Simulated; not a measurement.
Input:

Input:
```yaml
crystal:
  lattice:
    - [4.3661999489, 0.0, 0.0]
    - [-2.1830999745, 3.7812400738, 0.0]
    - [0.0, 0.0, 4.9536]
  atoms:
    - { symbol: Se, position: [0.2254, 0.0, 0.8333333333] }
    - { symbol: Se, position: [0.0, 0.2254, 0.1666666667] }
    - { symbol: Se, position: [0.7746, 0.7746, 0.5] }
kpoints:
  mp_grid: { grid: [6, 6, 5] }
basis: { xc_grid: 2 }
hamiltonian:
  xc: pbe
  pseudopotentials: { paw: { folder: ./paw }, kind: paw }
scf:
  occupations: { method: gaussian, width: 0.05 }
relax:
  f_tol: 0.02
  max_steps: 150
  cell: {}
output: { eigenvalues: true }
```

Output (shortened):

```
Pseudopotential: Se, paw, valence charge 16
Functional definition: PBE
Crystal: 3 atoms, lattice volume = 81.782 Å³
Basis set: ecut = 420 eV, 1583 PW (Γ), exchange–correlation on 60×60×72 points (8 copies of the dense FFT grid, shifted against one another)
Bands: 29, of which v1, the nominal top of the filled ones, is band 24 counted from 1 (23 counted from 0)
Symmetry: 6 space group operations
Space group: P3121 (ITA 152), of the structure as read, at distance tolerance 4.3e-5 Å
k-points: 27 of 180 (time reversal used)
SCF 1 converged in 7 iterations: F = -16407.229186 eV  dr2 = 7.27e-8
relax step   1: F+E_penalty+E_count = -16407.22918565 eV  Δ(F+E_penalty+E_count) = +0.000e0 eV  max|allowed force component| = 3.994e-1 eV/Å  Δτ_max = 0.0000 Å  P = +2.776 GPa  Ω = 81.782 Å³  (7 SCF iters, dr2 threshold 1.00e-7 eV, accepted)
Crystal: 3 atoms, lattice volume = 89.287 Å³
Basis set: ecut = 420 eV, 1763 PW (Γ), exchange–correlation on 60×60×72 points (8 copies of the dense FFT grid, shifted against one another)
SCF 2 converged in 6 iterations: F = -16407.263318 eV  dr2 = 1.14e-7
relax step   2: F+E_penalty+E_count = -16407.26331813 eV  Δ(F+E_penalty+E_count) = -3.413e-2 eV  max|allowed force component| = 7.926e-3 eV/Å  Δτ_max = 0.0295 Å  P = -0.359 GPa  Ω = 89.287 Å³  energy of the carried Pulay correction = -6.835e-4 eV  (6 SCF …
Crystal: 3 atoms, lattice volume = 88.273 Å³
Basis set: ecut = 420 eV, 1739 PW (Γ), exchange–correlation on 60×60×72 points (8 copies of the dense FFT grid, shifted against one another)
SCF 3 converged in 5 iterations: F = -16407.266403 eV  dr2 = 2.12e-7
relax step   3: F+E_penalty+E_count = -16407.26640321 eV  Δ(F+E_penalty+E_count) = -3.085e-3 eV  max|allowed force component| = 1.644e-2 eV/Å  Δτ_max = 0.0082 Å  P = -0.063 GPa  Ω = 88.273 Å³  energy of the carried Pulay correction = -5.947e-4 eV  (5 SCF …
Crystal: 3 atoms, lattice volume = 88.364 Å³
SCF 4 converged in 4 iterations: F = -16407.266614 eV  dr2 = 9.14e-8
relax step   4: F+E_penalty+E_count = -16407.26661445 eV  Δ(F+E_penalty+E_count) = -2.112e-4 eV  max|allowed force component| = 1.026e-2 eV/Å  Δτ_max = 0.0008 Å  P = +0.005 GPa  Ω = 88.364 Å³  energy of the carried Pulay correction = -6.027e-4 eV  (4 SCF …
Crystal: 3 atoms, lattice volume = 88.838 Å³
Basis set: ecut = 420 eV, 1787 PW (Γ), exchange–correlation on 60×60×72 points (8 copies of the dense FFT grid, shifted against one another)
SCF 5 converged in 7 iterations: F = -16407.266767 eV  dr2 = 1.53e-11
relax step   5: F+E_penalty+E_count = -16407.26676732 eV  Δ(F+E_penalty+E_count) = -1.529e-4 eV  max|allowed force component| = 1.212e-3 eV/Å  Δτ_max = 0.0035 Å  P = +0.046 GPa  Ω = 88.838 Å³  energy of the carried Pulay correction = -6.444e-4 eV  (7 SCF iters, accepted)
Crystal: 3 atoms, lattice volume = 89.384 Å³
SCF 6 converged in 5 iterations: F = -16407.266810 eV  dr2 = 3.79e-9
relax step   6: F+E_penalty+E_count = -16407.26681032 eV  Δ(F+E_penalty+E_count) = -4.299e-5 eV  max|allowed force component| = 4.254e-4 eV/Å  Δτ_max = 0.0036 Å  P = +0.009 GPa  Ω = 89.384 Å³  energy of the carried Pulay correction = -6.919e-4 eV  (5 SCF …
Crystal: 3 atoms, lattice volume = 89.384 Å³
Basis set: ecut = 420 eV, 1787 PW (Γ), exchange–correlation on 64×64×72 points (8 copies of the dense FFT grid, shifted against one another)
SCF 7 converged in 7 iterations: F = -16407.267521 eV  dr2 = 2.86e-11
relax step   7: F+E_penalty+E_count = -16407.26752083 eV  Δ(F+E_penalty+E_count) = -7.105e-4 eV  max|allowed force component| = 1.623e-4 eV/Å  Δτ_max = 0.0000 Å  P = +0.010 GPa  Ω = 89.384 Å³  stress off target by 1.32e-2 GPa  SCF on the basis re-selected at …
SCF converged after 7 iterations
Free energy (F): -16407.267521 eV
Harris-Foulkes:  -16407.267521 eV  (|F-HF|=1.31e-10)
Internal energy: -16407.267521 eV  (E = F + TS)
E sigma→0 (E₀):  -16407.267521 eV
Fermi energy:    5.956702 eV
--- Per-component energies (eV) ---
  E_band       = -1290.846396
  E_kinetic    = 327.271895
  E_local      = -8745.536227  (includes V_loc(G=0)·N_el)
  E_nonlocal   = -1060.540435
  E_hartree    = 4511.268250
  E_xc         = -252.879714
  E_vxc        = -267.761551  (∫ρ·V_xc dr)
  E_paw        = -6391.284584  (= ΣΔE_a)
  E_vpaw       = -566.815330  (= ΣTr[D̂ρ^β])
  E_aug_tail   = -0.001155  (compensation charges beyond the density's cutoff)
  E_ewald      = -4795.565550
  E_smearing   =  0.000000  (= −TS)
  E_closure    = 0.000000  (closes the sum)
  Σ components = -16407.267521   (vs F -16407.267521, Δ=0.00e0)
--- Forces (eV/Å), atoms counted from 1 ---
  atom   1  Se    -0.00016226     0.00000000     0.00000000
  atom   2  Se     0.00008113    -0.00014053     0.00000000
  atom   3  Se     0.00008113     0.00014053     0.00000000
  max |Σ_I F_I| component: 8.67e-18 eV/Å
--- Stress (GPa, compression-positive) ---
        0.013235       0.000000       0.000000
        0.000000       0.013235       0.000000
        0.000000       0.000000       0.002776
  P = ⅓ Tr σ = 0.0097 GPa (0.097 kbar)
--- Band table (eV; the first three rows and the last of 27) ---
  k-point 0: bands = ["-42.7609", "-42.7609", "-42.7280", "-42.7222", "-42.7222", "-42.6798", "-42.5409", "-42.5361", "-42.5361", "-42.4903", "-42.4903", "-42.4871", "-42.4569", "-42.4332", "-42.4332", "-10.0258", "-6.2128", "-6.2128", "1.6172", "1.6172", …
  k-point 1: bands = ["-42.7712", "-42.7485", "-42.7289", "-42.7259", "-42.7159", "-42.6837", "-42.5408", "-42.5378", "-42.5345", "-42.4913", "-42.4892", "-42.4872", "-42.4550", "-42.4381", "-42.4299", "-9.8480", "-7.4143", "-5.0809", "1.1773", "1.8803", …
  k-point 2: bands = ["-42.7770", "-42.7382", "-42.7319", "-42.7278", "-42.7060", "-42.6938", "-42.5402", "-42.5392", "-42.5335", "-42.4919", "-42.4882", "-42.4876", "-42.4502", "-42.4441", "-42.4282", "-9.3250", "-8.4911", "-4.3293", "0.7515", "2.0689", …
  k-point 26: bands = ["-42.7770", "-42.7380", "-42.7318", "-42.7278", "-42.7061", "-42.6938", "-42.5403", "-42.5392", "-42.5334", "-42.4921", "-42.4882", "-42.4874", "-42.4509", "-42.4444", "-42.4273", "-8.9814", "-8.2470", "-5.1357", "0.0860", "0.6219", …
--- Relaxed structure (6 steps of the walk, 6 accepted, 1 SCFs on fresh bases) ---
  F+E_penalty+E_count = -16407.26752083 eV   max|allowed force component| = 1.623e-4 eV/Å   (the final SCF, on the basis selected at the relaxed cell)
  cell:  # Å, volume = 89.3835 Å³
    - [4.5235697697356585, 2.990783149031256e-11, 8.76850810406858e-18]
    - [-2.2617848848937303, 3.91752633636745, -4.384254052084479e-18]
    - [9.94816596866304e-18, 0.0, 5.0438740096588175]
  atoms:
    - { symbol: Se, position: [0.21869689290351632, -5.6562451614126025e-19, 0.8333333333333334] }
    - { symbol: Se, position: [-1.4244318611104e-17, 0.21869689290351627, 0.16666666666666666] }
    - { symbol: Se, position: [0.7813031070964838, 0.7813031070964838, 0.49999999999999994] }
```

Cost: around 30 core-seconds (rough) on shared cores.

Space group P3_121 (trigonal Se type). The PBE relaxation kept the symmetry of its start. A crystal of weakly bound chains computed without a dispersion correction: the cell and the soft elastic constants depend strongly on that. Scalar-relativistic: spin–orbit coupling is off unless named, which matters more the heavier the elements.

Potentials: the earlier of the program's two PAW sets.

The program is a plane-wave DFT code.
